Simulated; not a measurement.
Input file for the program:

Input:
```yaml
crystal:
  lattice:
    - [0.0, 3.1223745656, 3.1223745656]
    - [3.1223745656, 0.0, 3.1223745656]
    - [3.1223745656, 3.1223745656, 0.0]
  atoms:
    - { symbol: Ba, position: [0.0, 0.0, 0.0] }
    - { symbol: F, position: [0.25, 0.25, 0.25] }
    - { symbol: F, position: [0.75, 0.75, 0.75] }
kpoints:
  mp_grid: { grid: [8, 8, 8] }
basis: { xc_grid: 2 }
hamiltonian:
  xc: pbe
  pseudopotentials: { kind: paw }
scf:
  occupations: { method: gaussian, width: 0.01 }
relax:
  f_tol: 0.01
  max_steps: 60
  cell: { stress_tol: 0.008 }
output: { eigenvalues: true }
```

Output (shortened):

```
Pseudopotential: Ba, paw, valence charge 10
Pseudopotential: F, paw, valence charge 7
Functional definition: PBE
Crystal: 3 atoms, lattice volume = 60.881 Å³
Basis set: ecut = 420 eV, 1243 PW (Γ), exchange–correlation on 60×60×60 points (8 copies of the dense FFT grid, shifted against one another)
Bands: 16, of which v1, the nominal top of the filled ones, is band 12 counted from 1 (11 counted from 0)
Symmetry: 48 space group operations
Space group: Fm-3m (ITA 225), of the structure as read, at distance tolerance 3.9e-5 Å
k-points: 29 of 512
SCF iter   1: F=—  HF=-7572.408700 eV  |F-HF|=—  |Δ(HF+E_count)|=         —  Δρ=7.09e-4  dr2=2.94e-4  ethr=1.77e-3  ⟨swp⟩=8.4  Hψ=3318  notcnv=0
preconditioner: auto → none
SCF iter   2: F=—  HF=-7572.409307 eV  |F-HF|=—  |Δ(HF+E_count)|=   6.07e-4  Δρ=1.03e-3  dr2=4.30e-4  ethr=1.22e-6  ⟨swp⟩=2.8  Hψ=1198  notcnv=0
SCF iter   3: F=—  HF=-7572.409254 eV  |F-HF|=—  |Δ(HF+E_count)|=   5.23e-5  Δρ=2.46e-4  dr2=2.66e-5  ethr=1.22e-6  ⟨swp⟩=2.0  Hψ=732  notcnv=0
SCF iter   4: F=—  HF=-7572.409436 eV  |F-HF|=—  |Δ(HF+E_count)|=   1.81e-4  Δρ=1.65e-4  dr2=1.49e-5  ethr=1.11e-7  ⟨swp⟩=2.0  Hψ=926  notcnv=0
SCF iter   5: F=—  HF=-7572.409433 eV  |F-HF|=—  |Δ(HF+E_count)|=   2.71e-6  Δρ=7.34e-5  dr2=2.74e-6  ethr=6.20e-8  ⟨swp⟩=2.3  Hψ=618  notcnv=0
SCF iter   6: F=—  HF=-7572.409432 eV  |F-HF|=—  |Δ(HF+E_count)|=   5.54e-7  Δρ=2.93e-5  dr2=4.72e-7  ethr=1.14e-8  ⟨swp⟩=2.4  Hψ=595  notcnv=0
SCF iter   7: F=-7572.409432 eV  HF=-7572.409432 eV  |F-HF|=2.39e-8  |Δ(HF+E_count)|=   1.22e-7  Δρ=6.94e-6  dr2=2.67e-8  ethr=4.17e-10  ⟨swp⟩=3.0  Hψ=1922  notcnv=0
SCF 1 converged in 7 iterations: F = -7572.409432 eV  dr2 = 2.67e-8
relax step   1: F+E_penalty+E_count = -7572.40943211 eV  Δ(F+E_penalty+E_count) = +0.000e0 eV  max|allowed force component| = 6.168e-18 eV/Å  Δτ_max = 0.0000 Å  P = +0.044 GPa  Ω = 60.881 Å³  (7 SCF iters, dr2 threshold 1.00e-7 eV, accepted)
Crystal: 3 atoms, lattice volume = 60.982 Å³
iter 1 solved again at ethr=4.04e-8 eV; its pass at ethr=3.10e-3 eV (dr2=9.70e-6 eV) is discarded
SCF iter   1: F=—  HF=-7572.409091 eV  |F-HF|=—  |Δ(HF+E_count)|=         —  Δρ=1.11e-4  dr2=1.09e-5  ethr=4.04e-8  ⟨swp⟩=2.0  Hψ=3334  notcnv=0
preconditioner: auto → none
SCF iter   2: F=—  HF=-7572.409186 eV  |F-HF|=—  |Δ(HF+E_count)|=   9.57e-5  Δρ=1.05e-4  dr2=3.36e-6  ethr=4.04e-8  ⟨swp⟩=2.1  Hψ=750  notcnv=0
SCF iter   3: F=—  HF=-7572.409185 eV  |F-HF|=—  |Δ(HF+E_count)|=   1.79e-6  Δρ=2.48e-5  dr2=4.04e-7  ethr=1.40e-8  ⟨swp⟩=2.0  Hψ=782  notcnv=0
SCF iter   4: F=—  HF=-7572.409185 eV  |F-HF|=—  |Δ(HF+E_count)|=   7.41e-8  Δρ=6.77e-6  dr2=2.36e-8  ethr=1.68e-9  ⟨swp⟩=2.6  Hψ=714  notcnv=0
SCF iter   5: F=-7572.409185 eV  HF=-7572.409185 eV  |F-HF|=5.75e-10  |Δ(HF+E_count)|=   1.72e-8  Δρ=7.81e-7  dr2=3.20e-10  ethr=1.99e-11  ⟨swp⟩=5.5  Hψ=2275  notcnv=0
SCF 2 converged in 5 iterations: F = -7572.409185 eV  dr2 = 3.20e-10
relax step   2: F+E_penalty+E_count = -7572.40918471 eV  Δ(F+E_penalty+E_count) = +2.474e-4 eV  max|allowed force component| = 3.624e-17 eV/Å  Δτ_max = 0.0000 Å  P = -0.054 GPa  Ω = 60.982 Å³  energy of the carried Pulay correction = -2.441e-4 eV  (5 SCF …
Crystal: 3 atoms, lattice volume = 60.926 Å³
iter 1 solved again at ethr=1.27e-8 eV; its pass at ethr=3.10e-3 eV (dr2=3.05e-6 eV) is discarded
SCF iter   1: F=—  HF=-7572.409234 eV  |F-HF|=—  |Δ(HF+E_count)|=         —  Δρ=6.31e-5  dr2=3.45e-6  ethr=1.27e-8  ⟨swp⟩=2.0  Hψ=3333  notcnv=0
preconditioner: auto → none
SCF iter   2: F=—  HF=-7572.409331 eV  |F-HF|=—  |Δ(HF+E_count)|=   9.66e-5  Δρ=6.48e-5  dr2=1.31e-6  ethr=1.27e-8  ⟨swp⟩=2.2  Hψ=789  notcnv=0
SCF iter   3: F=—  HF=-7572.409329 eV  |F-HF|=—  |Δ(HF+E_count)|=   1.15e-6  Δρ=1.40e-5  dr2=1.14e-7  ethr=5.44e-9  ⟨swp⟩=2.1  Hψ=675  notcnv=0
SCF iter   4: F=—  HF=-7572.409329 eV  |F-HF|=—  |Δ(HF+E_count)|=   2.75e-8  Δρ=3.23e-6  dr2=5.37e-9  ethr=4.77e-10  ⟨swp⟩=2.7  Hψ=819  notcnv=0
SCF iter   5: F=—  HF=-7572.409329 eV  |F-HF|=—  |Δ(HF+E_count)|=   4.47e-9  Δρ=3.06e-7  dr2=5.15e-11  ethr=2.24e-11  ⟨swp⟩=2.5  Hψ=763  notcnv=0
SCF iter   6: F=-7572.409329 eV  HF=-7572.409329 eV  |F-HF|=9.09e-13  |Δ(HF+E_count)|=  8.82e-11  Δρ=3.83e-8  dr2=7.48e-13  ethr=1.00e-12  ⟨swp⟩=4.4  Hψ=2314  notcnv=0
SCF 3 converged in 6 iterations: F = -7572.409329 eV  dr2 = 7.48e-13
relax step   3: F+E_penalty+E_count = -7572.40932945 eV  Δ(F+E_penalty+E_count) = +1.027e-4 eV  max|allowed force component| = 5.590e-17 eV/Å  Δτ_max = 0.0000 Å  P = +0.000 GPa  Ω = 60.926 Å³  energy of the carried Pulay correction = -1.088e-4 eV  (6 SCF iters, accepted)
Crystal: 3 atoms, lattice volume = 60.926 Å³
iter 1 solved again at ethr=9.07e-7 eV; its pass at ethr=3.10e-3 eV (dr2=2.18e-4 eV) is discarded
SCF iter   1: F=—  HF=-7572.409492 eV  |F-HF|=—  |Δ(HF+E_count)|=         —  Δρ=1.48e-5  dr2=1.92e-8  ethr=9.07e-7  ⟨swp⟩=2.6  Hψ=4401  notcnv=0
preconditioner: auto → none
SCF iter   2: F=—  HF=-7572.409589 eV  |F-HF|=—  |Δ(HF+E_count)|=   9.68e-5  Δρ=6.64e-6  dr2=4.99e-9  ethr=7.98e-11  ⟨swp⟩=3.0  Hψ=1092  notcnv=0
SCF iter   3: F=—  HF=-7572.409589 eV  |F-HF|=—  |Δ(HF+E_count)|=   7.47e-9  Δρ=2.97e-6  dr2=1.23e-9  ethr=2.08e-11  ⟨swp⟩=2.0  Hψ=637  notcnv=0
SCF iter   4: F=—  HF=-7572.409589 eV  |F-HF|=—  |Δ(HF+E_count)|=   1.01e-9  Δρ=9.23e-7  dr2=2.82e-10  ethr=5.11e-12  ⟨swp⟩=2.0  Hψ=783  notcnv=0
SCF iter   5: F=—  HF=-7572.409589 eV  |F-HF|=—  |Δ(HF+E_count)|=  6.55e-11  Δρ=1.93e-7  dr2=8.83e-12  ethr=1.17e-12  ⟨swp⟩=2.0  Hψ=637  notcnv=0
SCF iter   6: F=-7572.409589 eV  HF=-7572.409589 eV  |F-HF|=2.73e-12  |Δ(HF+E_count)|=  1.82e-12  Δρ=2.13e-8  dr2=9.08e-14  ethr=1.00e-12  ⟨swp⟩=4.0  Hψ=2163  notcnv=0
SCF 4 converged in 6 iterations: F = -7572.409589 eV  dr2 = 9.08e-14
relax step   4: F+E_penalty+E_count = -7572.40958871 eV  Δ(F+E_penalty+E_count) = -2.593e-4 eV  max|allowed force component| = 6.361e-17 eV/Å  Δτ_max = 0.0000 Å  P = +0.005 GPa  Ω = 60.926 Å³  stress off target by 4.72e-3 GPa  SCF on the basis re-selected at …
basis re-selected at this cell: Δ(F+E_penalty+E_count) = -2.593e-4 eV, ΔP = +0.005 GPa vs the last step
the relaxation is at rest under the 48 symmetry operations that the run kept from its start: a minimum is not shown …
SCF converged after 6 iterations
Free energy (F): -7572.409589 eV
Harris-Foulkes:  -7572.409589 eV  (|F-HF|=2.73e-12)
Internal energy: -7572.409589 eV  (E = F + TS)
E sigma→0 (E₀):  -7572.409589 eV
Fermi energy:    6.292038 eV
--- Per-component energies (eV) ---
  E_band       = -106.672253
  E_kinetic    = 583.076716
  E_local      = -1565.657816  (includes V_loc(G=0)·N_el)
  E_nonlocal   = 203.429128
  E_hartree    = 591.450869
  E_xc         = -329.905419
  E_vxc        = -342.930905  (∫ρ·V_xc dr)
  E_paw        = -5626.505119  (= ΣΔE_a)
  E_vpaw       = -167.495243  (= ΣTr[D̂ρ^β])
  E_aug_tail   = 0.004121  (compensation charges beyond the density's cutoff)
  E_ewald      = -1428.302069
  E_smearing   =  0.000000  (= −TS)
  E_closure    = 0.000000  (closes the sum)
  Σ components = -7572.409589   (vs F -7572.409589, Δ=0.00e0)
  [band-id]    e_kinetic+e_local+e_nonlocal+2·e_hartree+e_vxc+e_vpaw+e_augmentation_tail = -106.672260   (vs E_band -106.672253, Δ=-6.59e-6)
--- Forces (eV/Å), atoms counted from 1 ---
  atom   1  Ba     0.00000000     0.00000000     0.00000000
  atom   2  F      0.00000000     0.00000000     0.00000000
  atom   3  F      0.00000000     0.00000000     0.00000000
  max |Σ_I F_I| component: 0.0 eV/Å
--- Stress (GPa, compression-positive) ---
        0.004716       0.000000       0.000000
        0.000000       0.004716       0.000000
        0.000000       0.000000       0.004716
  P = ⅓ Tr σ = 0.0047 GPa (0.047 kbar)
--- Band table (eV; the first three rows and the last of 29) ---
  k-point 0: bands = ["-20.1143", "-15.9697", "-15.9330", "-4.9806", "-4.9806", "-4.9806", "1.5175", "1.5175", "1.5175", "2.8428", "2.8428", "2.8428", "9.6574", "12.1113", "12.1113", "14.2060"]
  k-point 1: bands = ["-20.0880", "-15.9839", "-15.9654", "-5.0073", "-5.0030", "-5.0030", "1.5798", "1.5798", "1.6693", "2.7413", "2.8233", "2.8233", "10.0024", "12.0929", "12.0929", "14.0059"]
  k-point 2: bands = ["-20.0222", "-16.0601", "-16.0042", "-5.0658", "-5.0557", "-5.0557", "1.7246", "1.7246", "2.0360", "2.5327", "2.7827", "2.7827", "10.7961", "12.0721", "12.0721", "13.5625"]
  k-point 28: bands = ["-19.8568", "-16.1724", "-16.1724", "-5.3566", "-5.0900", "-5.0900", "1.7602", "2.3271", "2.5881", "2.5881", "2.6539", "2.7390", "10.4609", "12.6652", "12.7372", "12.7372"]
--- Relaxed structure (3 steps of the walk, 2 accepted, 1 SCFs on fresh bases) ---
  F+E_penalty+E_count = -7572.40958871 eV   max|allowed force component| = 6.361e-17 eV/Å   (the final SCF, on the basis selected at the relaxed cell)
  cell:  # Å, volume = 60.9263 Å³
    - [0.0, 3.12314123086975, 3.12314123086975]
    - [3.12314123086975, 0.0, 3.12314123086975]
    - [3.12314123086975, 3.12314123086975, 0.0]
  atoms:
    - { symbol: Ba, position: [0.0, 0.0, 0.0] }
    - { symbol: F, position: [0.25, 0.25, 0.25] }
    - { symbol: F, position: [0.7500000000000001, 0.7500000000000001, 0.7500000000000001] }
```

Cost: very roughly 11 core-seconds on shared cores.

The PBE relaxation kept the symmetry of its start. Scalar-relativistic: spin–orbit coupling is off unless named, which matters more the heavier the elements.

Potentials: the later of the program's two PAW sets.

The program is a plane-wave DFT code.
